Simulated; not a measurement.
### Question
Each is relaxed and computed with DFT-r²SCAN with PAW potentials. Which is the only one with a gap?
A. WC, zinc blende
B. AlCo3B, anti-perovskite
C. AlN, zinc blende
D. AlCr2C, P6_3/mmc (Al on 2d, Cr on 4f, C on 2a)

### Answer
C, AlN, zinc blende. AlN: gap 3.93 eV (indirect); WC: metal; AlCr2C: metal; AlCo3B: metal. Spin orders computed, not proven ground states: AlCo3B, anti-perovskite ferromagnetic. Typed or built starts, not in the databases checked: WC, zinc blende; AlCo3B, anti-perovskite. Not the usual ambient phase: WC, zinc blende; AlN, zinc blende (usually wurtzite). All cells were relaxed under the symmetry of their starts (and spin orders); stability against distortions was not tested throughout. Rows with no word on spin ran without spin polarisation. Spin–orbit coupling is left out wherever it is not named.

Potentials: the earlier of the program's two PAW sets.
